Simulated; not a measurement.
Problem. Monolayer B2C (buckled pentagonal (penta-graphene)-type, P-42_1m in the vacuum cell, 6 atoms) is relaxed with the unnamed program at the r²SCAN+D4 level (PAW). What in-plane lattice and thickness result?

Solution. a = 3.914 Å; 1.09 Å between the outermost nuclei.

Band gap: 1.69 eV (indirect). Valence-band maximum: on the Γ–X line, 93 % of the way from Γ. Conduction-band minimum: at Γ. Ionisation potential (Kohn–Sham): 5.04 eV. Electron affinity (Kohn–Sham): 3.35 eV. Electron effective mass, in the valley at Γ: 0.86 mₑ. Hole effective mass, in the valley on the Γ–X line, 93 % of the way from Γ: 0.83 along x (across the line), 0.32 along y (along the line) (mₑ). HSE06 gap on the r²SCAN+D4 cell: 2.42 eV. Bader charges: C -2.64, B +1.32 e.

The layer was typed in or built on a layer type; whether it exists free-standing was not checked. Symmetry was held in the r²SCAN+D4 relaxation; whether a distortion lowers the energy is not shown.

Potentials: the later of the program's two PAW sets.
